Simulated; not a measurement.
A distorted cell of SnO2 (rutile):

```
CELL_PARAMETERS angstrom
      4.74520     0.00000     0.00000
      0.00000     4.74520     0.00000
      0.00000     0.00000     3.19588
ATOMIC_POSITIONS crystal
  Sn 0.00000 0.00000 0.00000
  Sn 0.50000 0.50000 0.50000
  O  0.80593 0.80593 0.50000
  O  0.19407 0.19407 0.50000
  O  0.30593 0.69407 0.00000
  O  0.69407 0.30593 0.00000
```

All values below come from PBEsol (plane waves to 420 eV, PAW, scalar-relativistic). k mesh 6×6×8 (Γ-centred), Fermi-Dirac smearing 0.05 eV. E stands for the smeared free energy. Stress and pressure are positive under compression. SnO2 was relaxed with its symmetry unable to fall. The relaxation of SnO2 began in Imma and ended in this group.

### Question
Give the stress tensor in GPa and the pressure.

### Answer
```
    2.8      0.0      0.0
    0.0      2.8      0.0
    0.0      0.0      3.6
```
The pressure, a third of the trace, is 3.1 GPa.

### Question
It is the relaxed cell scaled evenly to V/V₀ = 0.985, atoms relaxed where free. What is its energy relative to the relaxed cell?

### Answer
1.7 meV/atom.

(Under strain, the slope of the energy per volume gives the stress and its curvature an elastic modulus.)
